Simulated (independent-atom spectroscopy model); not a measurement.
## Bi₂Pd₃Se₂: X-ray fluorescence

Material: Bi₂Pd₃Se₂, density 9.519 g/cm³ (from a DFT-relaxed cell). Simulated primary fluorescence of a thick homogeneous sample (Sherman equation, xraylib cascade cross sections); no secondary enhancement or detector response. Only a fixed set of main lines is modelled (Kα, Kβ; from Sc Lℓ, Lη, Lα, Lβ1-4,6,15, Lγ1-3; from Gd Mα and Mβ, which are rough), and Siegbahn partners within 80 eV are merged at their weighted mean. Lines under 1 keV or 0.3 % are left out.

Conditions: 22.163 keV photons, incidence 45°, take-off 45° from the surface.

```csv
energy (keV),assignment,relative intensity,depth (μm)
2.422,"Bi Mα1,2",2.1,0.69
2.525,Bi Mβ,1.3,0.76
9.419,Bi Lℓ,4.6,4.3
10.731,Bi Lα2,11.2,5.5
10.839,Bi Lα1,100.0,5.6
11.208,"Se Kα1,2",79.9,5.9
11.712,Bi Lη,2.0,6.4
12.480,Bi Lβ6,1.9,7.0
12.494,"Se Kβ1,3",14.3,7.1
12.652,Se Kβ2,0.80,7.2
12.691,Bi Lβ4,6.6,5.9
12.976,"Bi Lβ2,15",23.5,6.1
13.024,Bi Lβ1,70.5,6.1
13.211,Bi Lβ3,7.5,6.3
15.248,Bi Lγ1,14.1,5.9
15.582,Bi Lγ2,1.8,6.2
15.709,Bi Lγ3,2.1,6.2
```

The depth is the 1/e sampling depth of each line in this geometry.

No peak is listed for Pd: its lines are not excited, lie outside the range or fall under the cut.
